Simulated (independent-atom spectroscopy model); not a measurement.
X-ray reflectivity of Nb₂O₅ / BN / SnO₂ / Sc / SrTiO₃

Calculated: specular X-ray reflectivity by Parratt recursion with Névot-Croce roughness and Henke factors; no beam divergence or background; θ is the grazing angle of incidence, not 2θ. Photon energy 10000 eV; layers from the top.

| layer | density (g/cm³) | thickness (nm) | roughness of its top (nm) |
| --- | --- | --- | --- |
| Nb₂O₅ | 4.27 | 27.1 | 0.56 |
| BN | 1.81 | 3.31 | 0.77 |
| SnO₂ | 6.13 | 2.03 | 0.32 |
| Sc | 2.77 | 11.5 | 0.68 |
| SrTiO₃ | 5.12 | substrate | 0.88 |

(θ (°), log₁₀ R): (0.070, -0.01), (0.090, -0.01), (0.110, -0.01), (0.130, -0.02), (0.150, -0.02), (0.170, -0.03), (0.190, -0.04), (0.210, -0.06), (0.230, -0.12), (0.250, -0.89), (0.270, -0.67), (0.290, -1.82), (0.310, -1.13), (0.330, -1.01), (0.350, -1.64), (0.370, -2.70), (0.390, -1.69), (0.410, -1.66), (0.430, -1.79), (0.450, -2.02), (0.470, -2.88), (0.490, -2.39), (0.510, -1.79), (0.530, -1.70), (0.550, -1.97), (0.570, -2.60), (0.590, -2.51), (0.610, -2.18), (0.630, -2.17), (0.650, -2.39), (0.670, -2.88), (0.690, -3.57), (0.710, -2.90), (0.730, -2.51), (0.750, -2.45), (0.770, -2.68), (0.790, -3.23), (0.810, -3.25), (0.830, -2.87), (0.850, -2.81), (0.870, -3.05), (0.890, -3.67), (0.910, -4.62), (0.930, -3.69), (0.950, -3.36), (0.970, -3.32), (0.990, -3.54), (1.010, -4.23), (1.030, -4.25), (1.050, -3.62), (1.070, -3.46), (1.090, -3.63), (1.110, -4.20), (1.130, -4.80), (1.150, -4.08), (1.170, -3.84), (1.190, -3.88), (1.210, -4.16), (1.230, -4.85), (1.250, -4.96)

The reflectivity stays below one half from 0.25° on. Away from its ends the grid shows 10 minima deeper than 0.02 in log₁₀ R, and log₁₀ R is -5.0 at 1.25°.
